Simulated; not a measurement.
A run. Input:

Input:
```yaml
crystal:
  lattice:
    - [-1.5680152311, 1.5680152311, 1.5680152311]
    - [1.5680152311, -1.5680152311, 1.5680152311]
    - [1.5680152311, 1.5680152311, -1.5680152311]
  atoms:
    - { symbol: W, position: [0.0, 0.0, 0.0] }
kpoints:
  mp_grid: { grid: [18, 18, 18] }
basis: { xc_grid: 2 }
hamiltonian:
  xc: lda
  pseudopotentials: { kind: paw }
scf:
  occupations: { method: gaussian, width: 0.1 }
relax:
  f_tol: 0.002
  max_steps: 60
  cell: { stress_tol: 0.015 }
output: { eigenvalues: true }
```

Output (shortened):

```
Pseudopotential: W, paw, valence charge 14
Functional definition: SPW92
Crystal: 1 atoms, lattice volume = 15.421 Å³
Basis set: ecut = 420 eV, 321 PW (Γ), exchange–correlation on 40×40×40 points (8 copies of the dense FFT grid, shifted against one another)
Bands: 11, of which v1, the nominal top of the filled ones, is band 7 counted from 1 (6 counted from 0)
Symmetry: 48 space group operations
Space group: Im-3m (ITA 229), of the structure as read, at distance tolerance 2.5e-5 Å
k-points: 195 of 5832
SCF iter   1: F=—  HF=-10129.843789 eV  |F-HF|=—  |Δ(HF+E_count)|=         —  Δρ=4.78e-3  dr2=2.35e-3  ethr=1.77e-3  ⟨swp⟩=5.0  Hψ=11292  notcnv=0
preconditioner: auto → none
SCF iter   2: F=—  HF=-10129.842757 eV  |F-HF|=—  |Δ(HF+E_count)|=   1.03e-3  Δρ=2.06e-3  dr2=2.32e-4  ethr=1.68e-5  ⟨swp⟩=1.8  Hψ=4091  notcnv=0
SCF iter   3: F=—  HF=-10129.842770 eV  |F-HF|=—  |Δ(HF+E_count)|=   1.23e-5  Δρ=5.36e-4  dr2=1.05e-5  ethr=1.66e-6  ⟨swp⟩=2.1  Hψ=2626  notcnv=0
SCF iter   4: F=—  HF=-10129.842770 eV  |F-HF|=—  |Δ(HF+E_count)|=   5.46e-7  Δρ=3.67e-5  dr2=1.59e-7  ethr=7.51e-8  ⟨swp⟩=1.7  Hψ=2744  notcnv=0
iter 5 did not close the SCF: its close was put off for the readings that it lacked (scf_convergence_deferred on its scf_iter line)
SCF iter   5: F=-10129.842770 eV  HF=-10129.842770 eV  |F-HF|=8.37e-11  |Δ(HF+E_count)|=   7.81e-8  Δρ=3.37e-6  dr2=4.06e-10  ethr=1.13e-9  ⟨swp⟩=2.0  Hψ=3233  notcnv=0
SCF iter   6: F=-10129.842770 eV  HF=-10129.842770 eV  |F-HF|=3.64e-12  |Δ(HF+E_count)|=  3.82e-11  Δρ=2.07e-7  dr2=2.78e-12  ethr=2.90e-12  ⟨swp⟩=1.4  Hψ=6214  notcnv=0
SCF 1 converged in 6 iterations: F = -10129.842770 eV  dr2 = 2.78e-12
relax step   1: F+E_penalty+E_count = -10129.84277029 eV  Δ(F+E_penalty+E_count) = +0.000e0 eV  max|allowed force component| = 0.000e0 eV/Å  Δτ_max = 0.0000 Å  P = -0.051 GPa  Ω = 15.421 Å³  (6 SCF iters, dr2 threshold 1.00e-7 eV, accepted)
Crystal: 1 atoms, lattice volume = 15.413 Å³
iter 1 solved again at ethr=3.56e-10 eV; its pass at ethr=3.10e-3 eV (dr2=4.99e-8 eV) is discarded
SCF iter   1: F=—  HF=-10129.842770 eV  |F-HF|=—  |Δ(HF+E_count)|=         —  Δρ=1.83e-5  dr2=1.36e-8  ethr=3.56e-10  ⟨swp⟩=2.3  Hψ=14321  notcnv=0
preconditioner: auto → none
SCF iter   2: F=-10129.842770 eV  HF=-10129.842770 eV  |F-HF|=2.75e-9  |Δ(HF+E_count)|=   5.24e-9  Δρ=8.65e-6  dr2=2.42e-9  ethr=4.66e-11  ⟨swp⟩=2.1  Hψ=7505  notcnv=0
SCF 2 converged in 2 iterations: F = -10129.842770 eV  dr2 = 2.42e-9
relax step   2: F+E_penalty+E_count = -10129.84277040 eV  Δ(F+E_penalty+E_count) = -1.039e-7 eV  max|allowed force component| = 0.000e0 eV/Å  Δτ_max = 0.0000 Å  P = +0.130 GPa  Ω = 15.413 Å³  energy of the carried Pulay correction = +2.125e-6 eV  (2 SCF …
Crystal: 1 atoms, lattice volume = 15.419 Å³
iter 1 solved again at ethr=1.34e-10 eV; its pass at ethr=3.10e-3 eV (dr2=1.88e-8 eV) is discarded
SCF iter   1: F=—  HF=-10129.842771 eV  |F-HF|=—  |Δ(HF+E_count)|=         —  Δρ=5.08e-6  dr2=1.94e-9  ethr=1.34e-10  ⟨swp⟩=2.3  Hψ=14425  notcnv=0
preconditioner: auto → none
SCF iter   2: F=—  HF=-10129.842771 eV  |F-HF|=—  |Δ(HF+E_count)|=  5.80e-10  Δρ=1.91e-6  dr2=1.32e-10  ethr=1.38e-11  ⟨swp⟩=2.0  Hψ=3422  notcnv=0
SCF iter   3: F=—  HF=-10129.842771 eV  |F-HF|=—  |Δ(HF+E_count)|=  8.37e-11  Δρ=5.09e-7  dr2=8.10e-12  ethr=9.46e-13 (applied; sched 1.00e-12)  ⟨swp⟩=2.4  Hψ=2677  notcnv=0
SCF iter   4: F=-10129.842771 eV  HF=-10129.842771 eV  |F-HF|=3.64e-12  |Δ(HF+E_count)|=  1.46e-11  Δρ=2.58e-8  dr2=2.70e-14  ethr=1.00e-12  ⟨swp⟩=4.9  Hψ=7413  notcnv=0
SCF 3 converged in 4 iterations: F = -10129.842771 eV  dr2 = 2.70e-14
relax step   3: F+E_penalty+E_count = -10129.84277127 eV  Δ(F+E_penalty+E_count) = -9.750e-7 eV  max|allowed force component| = 0.000e0 eV/Å  Δτ_max = 0.0000 Å  P =  0.000 GPa  Ω = 15.419 Å³  energy of the carried Pulay correction = +6.012e-7 eV  (4 SCF iters, accepted)
Crystal: 1 atoms, lattice volume = 15.419 Å³
iter 1 solved again at ethr=5.70e-8 eV; its pass at ethr=3.10e-3 eV (dr2=7.99e-6 eV) is discarded
SCF iter   1: F=—  HF=-10129.842771 eV  |F-HF|=—  |Δ(HF+E_count)|=         —  Δρ=3.80e-7  dr2=8.47e-12  ethr=5.70e-8  ⟨swp⟩=3.0  Hψ=17357  notcnv=0
preconditioner: auto → none
SCF iter   2: F=—  HF=-10129.842771 eV  |F-HF|=—  |Δ(HF+E_count)|=   2.00e-7  Δρ=1.99e-7  dr2=3.01e-12  ethr=6.05e-14 (applied; sched 1.00e-12)  ⟨swp⟩=4.0  Hψ=5191  notcnv=0
SCF iter   3: F=—  HF=-10129.842771 eV  |F-HF|=—  |Δ(HF+E_count)|=  3.64e-12  Δρ=1.22e-7  dr2=9.69e-13  ethr=2.15e-14 (applied; sched 1.00e-12)  ⟨swp⟩=1.0  Hψ=2145  notcnv=0
SCF iter   4: F=-10129.842771 eV  HF=-10129.842771 eV  |F-HF|=3.64e-12  |Δ(HF+E_count)|=  1.82e-12  Δρ=7.35e-8  dr2=3.30e-13  ethr=1.00e-12  ⟨swp⟩=4.5  Hψ=7225  notcnv=0
SCF 4 converged in 4 iterations: F = -10129.842771 eV  dr2 = 3.30e-13
relax step   4: F+E_penalty+E_count = -10129.84277127 eV  Δ(F+E_penalty+E_count) = +3.638e-12 eV  max|allowed force component| = 0.000e0 eV/Å  Δτ_max = 0.0000 Å  P =  0.000 GPa  Ω = 15.419 Å³  stress off target by 8.64e-5 GPa  SCF on the basis re-selected at …
basis re-selected at this cell: Δ(F+E_penalty+E_count) = +3.638e-12 eV, ΔP =  0.000 GPa vs the last step
SCF converged after 4 iterations
Stability not checked: this state was not tested for a lower state beside it, because too few of the mixer's solves of this state at the end of the SCF gave a …
Free energy (F): -10129.842771 eV
Harris-Foulkes:  -10129.842771 eV  (|F-HF|=3.64e-12)
Internal energy: -10129.839097 eV  (E = F + TS)
E sigma→0 (E₀):  -10129.840934 eV
Entropy (-TS):   -0.003674 eV (-3.674 meV/atom)
Fermi energy:    22.964955 eV
--- Per-component energies (eV) ---
  E_band       = -76.457851
  E_kinetic    = 452.039557
  E_local      = -586.026690  (includes V_loc(G=0)·N_el)
  E_nonlocal   = 6.339005
  E_hartree    = 210.584795
  E_xc         = -265.650651
  E_vxc        = -239.715420  (∫ρ·V_xc dr)
  E_paw        = -8309.726452  (= ΣΔE_a)
  E_vpaw       = -130.263814  (= ΣTr[D̂ρ^β])
  E_aug_tail   = -0.000070  (compensation charges beyond the density's cutoff)
  E_ewald      = -1637.681743
  E_core_change = 0.283153  (= ΣΔE_core)
  E_smearing   = -0.003674  (= −TS)
  E_closure    =  0.000000  (closes the sum)
  Σ components = -10129.842771   (vs F -10129.842771, Δ=0.00e0)
  [band-id]    e_kinetic+e_local+e_nonlocal+2·e_hartree+e_vxc+e_vpaw+e_augmentation_tail = -76.457843   (vs E_band -76.457851, Δ=7.71e-6)
--- Forces (eV/Å), atoms counted from 1 ---
  atom   1  W      0.00000000     0.00000000     0.00000000
  max |Σ_I F_I| component: 0.0 eV/Å
--- Stress (GPa, compression-positive) ---
       -0.000086       0.000000       0.000000
        0.000000      -0.000086       0.000000
        0.000000       0.000000      -0.000086
  P = ⅓ Tr σ = -0.0001 GPa (-0.001 kbar)
--- Band table (eV; the first three rows and the last of 195) ---
  k-point 0: bands = ["-51.0921", "-14.6282", "-14.6282", "-14.6282", "13.2387", "21.6654", "21.6654", "21.6654", "25.2224", "25.2224", "37.6525"]
  k-point 1: bands = ["-51.0875", "-14.6748", "-14.6426", "-14.6284", "13.3945", "21.5711", "21.6461", "21.8161", "25.0692", "25.2239", "37.7858"]
  k-point 2: bands = ["-51.0743", "-14.8075", "-14.6839", "-14.6292", "13.8434", "21.3108", "21.5600", "22.2633", "24.7426", "25.2359", "38.1235"]
  k-point 194: bands = ["-50.8253", "-15.6179", "-15.6179", "-15.6179", "16.9112", "16.9112", "28.3164", "28.3164", "28.3164", "31.5284", "31.5284"]
--- Relaxed structure (3 steps of the walk, 2 accepted, 1 SCFs on fresh bases) ---
  F+E_penalty+E_count = -10129.84277127 eV   max|allowed force component| = 0.000e0 eV/Å   (the final SCF, on the basis selected at the relaxed cell)
  cell:  # Å, volume = 15.4186 Å³
    - [-1.5679358421717406, 1.5679358421717406, 1.5679358421717406]
    - [1.5679358421717406, -1.5679358421717406, 1.5679358421717406]
    - [1.5679358421717406, 1.5679358421717406, -1.5679358421717406]
  atoms:
    - { symbol: W, position: [0.0, 0.0, 0.0] }
```

Cost: about 12 core-seconds (a rough figure) on shared cores.

Symmetry was held in the LDA relaxation. No spin polarisation was allowed. Spin–orbit coupling is left out wherever it is not named.

Potentials: the later of the program's two PAW sets.

The program is a plane-wave DFT code.
